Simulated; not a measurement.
Q: YP (rock salt, Fm-3m) is relaxed with plane-wave PAW PBE. What lattice parameters of the conventional cell result?

A: a = 5.670 Å.

Q: Is it a metal or does it have a gap at this level?

A: No gap at this level.

The workflow started from an entry of the Crystallography Open Database (COD). Its standing as an ambient phase is unchecked. The PBE relaxation kept the symmetry of its start; its stability against distortions is not shown here. No spin polarisation was allowed. Spin–orbit coupling is left out wherever it is not named.

Potentials: the later of the program's two PAW sets.
